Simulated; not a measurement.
Q: ZnS (rock salt, space group No. 225) is relaxed with PBE+D3(BJ) (plane waves, PAW). What lattice parameters of the conventional cell result?

A: a = 5.034 Å.

Q: Is it a metal or does it have a gap at this level?

A: No gap at this level.

Space group Fm-3m (rock salt). This is a known high-pressure phase of the composition, computed here at zero pressure and temperature. Symmetry was held in the PBE+D3(BJ) relaxation; whether a distortion lowers the energy is not shown.

Potentials: the later of the program's two PAW sets.
